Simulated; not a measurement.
**Pressure against volume in Li3Rh**

The structure comes from a generated guess, relaxed at this level; another structure or a mixture of phases may lie lower.

Theory: DFT PBE, scalar-relativistic, plane waves, PAW. Settings of the last relaxation (4-atom cell): 420 eV, 18×18×6 k points, Gaussian smearing of 0.10 eV, no spin polarisation.

```yaml
crystal:
  lattice:
    - [2.75258, 0.00000, 0.00000]
    - [-1.37629, 2.38380, 0.00000]
    - [0.00000, 0.00000, 9.41406]
  atoms:
    - { symbol: Li, position: [0.66667, 0.33333, 0.78120] }
    - { symbol: Li, position: [0.66667, 0.33333, 0.21880] }
    - { symbol: Li, position: [0.00000, 0.00000, 0.50000] }
    - { symbol: Rh, position: [0.00000, 0.00000, 0.00000] }
```

The cell was set to several volumes, with shape and atoms relaxed at each where symmetry leaves them free. Pressure is positive in compression, and energies count from the lowest row. No row has a gap on its mesh.

```tsv
row	V (Å³/atom)	P (GPa)	ΔE (meV/atom)
1	13.590	6.90	35.0
2	14.053	?	?
3	14.516	2.86	7.6
4	14.980	1.30	1.7
5	15.443	-0.02	0.0
6	15.906	-1.13	1.8
7	16.369	-2.05	6.5
8	16.987	-3.03	16.4
```

Problem. Find B = −V·ΔP/ΔV from rows 4 and 6 and from rows 1 and 3, and from the two its slope B′ and its value B0 at zero pressure.

Solution. Rows 4 and 6 give −(14.980 + 15.906)/2 × (-1.13 − (1.30))/(15.906 − 14.980) = 40.5 GPa at a mean pressure of 0.09 GPa. Rows 1 and 3 give −(13.590 + 14.516)/2 × (2.86 − (6.90))/(14.516 − 13.590) = 61.3 GPa at a mean pressure of 4.88 GPa. So B′ = (61.3 − 40.5)/(4.88 − (0.09)) = 4.34 and B0 = 40.5 − 4.34 × (0.09) = 40.1 GPa. A third-order Birch–Murnaghan fit to all the energies gives B0 = 40.1 GPa and B′ = 4.9.

Problem. Estimate the pressure and energy of row 2.

Solution. From row 5, V0 = 15.443 × (1 + (-0.02)/40.1) = 15.435 Å³/atom. Murnaghan's form P = (B0/B′)·[(V0/V)^B′ − 1] gives (40.1/4.34) × [(15.435/14.053)^4.34 − 1] = 4.64 GPa; the computed pressure is 4.72 GPa, so the estimate is off by -0.08 GPa. The work of compression from row 3, with the mean of the two pressures, gives ΔE = 7.6 + (4.64 + 2.86)/2 × (14.516 − 14.053)/160.2 × 1000 = 18.4 meV/atom (1 eV/Å³ = 160.2 GPa); the computed value is 18.4 meV/atom.

All volumes keep the k mesh of the relaxed cell. Symmetry constrained the relaxation, so the result can be a saddle point.

Wall-clock times with 4 atoms in the input, where recorded: PBE cell relaxation, 17 s; PBE fixed-volume relaxation (7 runs), 26 to 37 s each. They ran on one thread of Intel Xeon 6975P-C (Granite Rapids). Launch command: `dft run input.yaml --threads 1 --pin off --max-ram 3072MiB --backend cpu --events-out ev --progress --plain --runs-dir out`. The times give a sense of scale, and aren't a controlled comparison. The hosts were shared with other jobs. The program was a development build.
